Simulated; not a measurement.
# Heated and quenched cell Si32C32

Method: DFT, PBEsol, PAW, plane waves.

Command:

```sh
dft run in.yaml --threads 2 --pin off --max-ram 30400MiB --runs-dir r --events-out ev --progress --plain --backend cuda --devices 0, --max-vram 18GiB
```

The input less its lattice and atoms:

```yaml
accuracy: low
kpoints:
  mp_grid: { grid: [1, 1, 1] }
hamiltonian:
  xc: pbesol
scf:
  occupations: { method: fermi_dirac, width: 0.1 }
md:
  ensemble: nvt_langevin
  timestep: 2.5
  n_steps: 500
  temperature: 5000
  temperature_schedule: [{ n_steps: 240, end_temperature: 5000 }, { n_steps: 260, end_temperature: 300 }]
  friction: 0.02
  initial_velocities: maxwell_boltzmann
  seed: 1
```

Start:

```xyz
64
Lattice="9.0187 0.0000 0.0000 0.0000 9.0187 0.0000 0.0000 0.0000 9.0187" Properties=species:S:1:pos:R:3 pbc="T T T"
Si    0.1348    0.1133    0.1163
Si    0.2252    0.1823    4.3077
Si    8.9365    4.4301    0.0507
Si    9.0036    4.4052    4.6342
Si    4.4425    9.0123    0.1406
Si    4.3064    0.1065    4.3212
Si    4.5117    4.6615    8.9180
Si    4.6839    4.2994    4.3846
Si    2.3563    2.3416    0.0216
Si    2.1723    2.2651    4.5862
Si    2.0589    6.6689    0.1023
Si    2.1517    6.9471    4.5164
Si    6.9448    2.3578    0.2535
Si    6.6590    2.3362    4.6414
Si    6.9460    6.7059    0.1185
Si    7.0215    6.9506    4.2822
Si    2.3462    0.1821    2.1385
Si    2.3997    0.1682    6.3505
Si    2.0571    4.4998    2.0737
Si    2.2646    4.6718    6.6467
Si    6.9677    0.1811    2.0103
Si    6.5359    0.3109    6.5914
Si    6.7667    4.4307    2.3447
Si    6.8405    4.4658    6.9939
Si    8.9809    2.2935    2.3882
Si    0.3281    2.2804    6.5942
Si    8.8895    6.6590    2.4941
Si    0.1916    6.4802    7.0123
Si    4.2692    2.5816    2.1783
Si    4.2990    2.5105    6.7745
Si    4.6676    6.9030    2.2592
Si    4.3368    6.6061    6.7438
C     1.2852    1.1582    1.1607
C     1.0515    1.0949    5.7908
C     1.2918    5.7504    1.0659
C     1.2407    5.6450    5.7106
C     5.6431    0.9284    0.8913
C     5.6049    1.1388    5.7892
C     5.6039    5.6175    0.9067
C     5.6018    5.4360    5.7082
C     3.2603    3.2565    1.0501
C     3.4236    3.4901    5.6999
C     3.3492    8.0652    1.0192
C     3.2080    8.1770    5.6401
C     7.8972    3.3211    1.1987
C     7.9686    3.3922    5.6028
C     7.6445    7.6896    1.1506
C     7.9949    7.9312    5.3929
C     3.4351    1.1195    3.2768
C     3.1434    1.2726    7.6943
C     3.4631    5.7137    3.5483
C     3.0737    5.5860    8.1447
C     7.9067    0.9606    3.3974
C     7.8865    1.3714    7.7157
C     7.9750    5.4940    3.5237
C     7.7296    5.4402    8.0083
C     1.1184    3.4551    3.2777
C     1.2875    3.5369    7.9820
C     1.2036    8.1683    3.5511
C     1.0293    8.0071    7.8460
C     6.1040    3.5357    3.2898
C     5.9251    3.5809    7.9071
C     5.3003    7.7699    3.5391
C     5.6765    7.6913    7.8177
```

Some of the steps:

```csv
step,"free energy without the kinetic part, less step 0 (eV)",temperature (K),largest force component (eV/Å)
0,0.000,4922,12.59
11,1.442,4225,7.66
22,10.634,4411,10.42
33,3.074,5160,7.51
44,11.449,5121,12.11
55,6.092,5604,8.67
66,-4.032,5686,9.10
77,4.004,4075,10.43
88,5.999,4323,6.89
99,1.079,4901,8.02
110,9.453,4310,10.49
121,5.038,5138,6.96
132,4.929,4622,8.53
143,-0.787,4700,6.69
154,7.412,4484,8.65
165,1.709,4984,8.29
176,10.855,4400,8.49
187,20.516,5265,8.16
198,26.371,4738,7.12
209,22.900,5557,8.26
220,25.784,5556,9.65
231,28.100,4659,7.11
242,30.368,4246,8.17
253,32.218,4312,16.17
264,25.515,4270,9.45
275,22.350,4320,9.89
286,21.235,5007,6.31
297,25.266,4390,7.56
308,21.598,3998,9.32
319,18.068,3976,6.78
330,19.938,3574,7.54
341,13.076,4123,7.59
352,11.558,3934,6.75
363,5.942,3684,7.35
374,-0.252,3187,9.12
385,0.902,2710,7.96
396,-5.359,2448,6.78
407,-7.603,2194,5.06
418,-9.201,1978,4.40
429,-11.894,2128,5.70
440,-14.347,1981,5.32
451,-18.109,1846,4.94
462,-18.764,1372,5.37
473,-26.226,1453,3.90
484,-27.128,1131,3.91
495,-29.040,863,2.89
```

Structure at step 253 of the program's count:

```xyz
64
Lattice="9.0187 0.0000 0.0000 0.0000 9.0187 0.0000 0.0000 0.0000 9.0187" Properties=species:S:1:pos:R:3 pbc="T T T"
Si    8.8214    0.5187    0.3908
Si    8.8115    0.1600    4.6531
Si    8.6174    4.7483    0.4774
Si    0.6568    4.8296    5.8339
Si    3.6449    0.1331    0.6721
Si    3.7002    0.7431    4.4006
Si    3.8696    4.5751    0.4076
Si    3.7627    4.5971    4.9219
Si    1.5614    2.4276    0.6090
Si    1.7988    3.1931    4.1335
Si    1.8894    7.2248    0.0015
Si    2.3414    6.8236    5.0538
Si    5.9288    2.1174    8.7569
Si    6.5007    2.5626    4.6512
Si    5.6369    6.9866    8.7967
Si    6.4735    7.4496    4.3951
Si    2.2036    8.7067    3.0437
Si    1.6576    0.4045    7.3492
Si    1.8838    4.9333    2.5217
Si    1.8042    3.9677    7.4510
Si    6.4480    0.0579    2.2822
Si    6.2602    8.6735    6.7770
Si    6.4736    5.0428    2.3248
Si    6.2302    4.4548    7.1895
Si    8.3871    2.4562    2.5251
Si    8.3852    2.3242    6.9091
Si    8.6369    7.0738    2.5328
Si    8.2320    7.3656    7.7088
Si    5.2353    3.2656    1.8777
Si    4.4220    2.7091    6.6128
Si    4.5393    7.1841    2.7929
Si    3.8254    7.3575    7.0260
C     0.4201    1.3302    1.9122
C     0.8112    1.6782    6.5989
C     0.7587    6.0572    1.0738
C     8.6862    6.1464    6.5815
C     5.2802    1.3406    1.2788
C     5.2532    1.5957    5.3618
C     5.2926    5.7069    1.2546
C     5.4615    6.7407    6.1322
C     3.1938    2.9859    1.6870
C     2.9683    3.2278    5.7377
C     3.1225    8.1899    1.6045
C     3.0271    8.2605    5.8231
C     6.9816    3.7076    1.5435
C     7.1448    3.6137    5.7493
C     7.7248    8.1274    0.9006
C     7.3113    8.6409    5.6113
C     0.7278    1.8721    5.2273
C     2.8566    1.5516    8.4693
C     2.7947    5.7086    3.8622
C     2.6213    5.3709    7.8556
C     7.6804    1.0671    3.7960
C     7.2202    1.0913    7.6922
C     7.2079    6.2213    3.4859
C     6.5519    6.2035    6.7875
C     0.3811    4.2117    3.1970
C     0.1898    3.3799    8.4242
C     0.7550    8.0305    3.7511
C     0.5354    8.2222    8.6269
C     5.1354    4.3922    3.6938
C     5.1142    3.6351    8.2614
C     5.2477    8.7033    3.5686
C     4.6437    8.4820    8.2884
```

End:

```
Si C
1.0
     9.01869    0.00000    0.00000
     0.00000    9.01869    0.00000
     0.00000    0.00000    9.01869
Si C
32 32
Direct
  0.99265 0.98910 0.01757
  0.99108 0.99111 0.51492
  0.04981 0.49310 0.00196
  0.99190 0.48917 0.52840
  0.48601 0.00447 0.01827
  0.50410 0.98011 0.52356
  0.50045 0.49666 0.03530
  0.49680 0.48522 0.50394
  0.26235 0.25455 0.02923
  0.24033 0.22206 0.48278
  0.23756 0.74976 0.02213
  0.24474 0.76911 0.50801
  0.74910 0.24421 0.00700
  0.74695 0.23203 0.52367
  0.73276 0.77643 0.03034
  0.74238 0.75538 0.52345
  0.24199 0.99563 0.25964
  0.23551 0.98508 0.77479
  0.23798 0.50031 0.27209
  0.19046 0.42657 0.70908
  0.73616 0.99494 0.27190
  0.74768 0.00146 0.76840
  0.75810 0.50664 0.25675
  0.72501 0.47824 0.75763
  0.00373 0.25376 0.26017
  0.98475 0.23151 0.74342
  0.99493 0.74706 0.27724
  0.04203 0.76291 0.72101
  0.50351 0.24374 0.27290
  0.48344 0.25240 0.76403
  0.48315 0.74667 0.27095
  0.49027 0.74353 0.75920
  0.12742 0.13222 0.12321
  0.35907 0.11388 0.37375
  0.11355 0.62202 0.14617
  0.94667 0.62001 0.84751
  0.61940 0.13711 0.14800
  0.61887 0.13498 0.64818
  0.61812 0.62339 0.15193
  0.61971 0.61602 0.64141
  0.36723 0.37161 0.16245
  0.36223 0.35682 0.62396
  0.36117 0.87428 0.14289
  0.37704 0.85903 0.64565
  0.88328 0.37384 0.11900
  0.85357 0.36208 0.63471
  0.86251 0.88349 0.14600
  0.86670 0.87107 0.63864
  0.11250 0.10634 0.62965
  0.36051 0.11561 0.88955
  0.37844 0.62556 0.38808
  0.35965 0.60896 0.92233
  0.87250 0.11390 0.38485
  0.87696 0.11886 0.89399
  0.86968 0.62182 0.39950
  0.80987 0.62293 0.90340
  0.11263 0.37428 0.39179
  0.22256 0.48829 0.89792
  0.11370 0.89083 0.38574
  0.10538 0.87908 0.89809
  0.62854 0.36986 0.38810
  0.60945 0.36067 0.90203
  0.61061 0.87050 0.39200
  0.59767 0.86898 0.89089
```

The run ended as planned.

Time: 13 min of wall time on one NVIDIA H100 with 2 processor threads, on a host shared with other runs; peak host memory 1.1 GiB.
